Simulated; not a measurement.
GaSiGeN (R3m), relaxed with PBEsol (plane waves, PAW): a = b = 3.5488 Å, c = 18.2403 Å, α = β = 90.00°, γ = 120.00°.

* **ΔH_f (eV/atom)**: 0.38
* **B₀ by P(V) fit (GPa)**: 82.2

Problem. The same phase is relaxed and computed with r²SCAN in the same code. What are the cell and these values now?

Solution. a = b = 3.587 Å, c = 18.053 Å, α = β = 90.00°, γ = 120.00°.

ΔH_f (eV/atom): 0.45
B₀ by P(V) fit (GPa): 86.1

Typed or built starts, not in the databases checked: GaSiGeN, R3m (Ga on 3a, N on 3a, Ge on 3a, Si on 3a). All cells were relaxed under the symmetry of their starts (and spin orders); stability against distortions was not tested throughout. Scalar-relativistic: spin–orbit coupling is off unless named, which matters more the heavier the elements.

Potentials: the earlier of the program's two PAW sets. The files were generated under PBE; for other functionals the program regenerates the frozen cores, and for LDA and PBEsol the local potential too.

The program is a plane-wave DFT code.

Formation energies count from the lowest solids of the elements computed at the same level, not from gases.
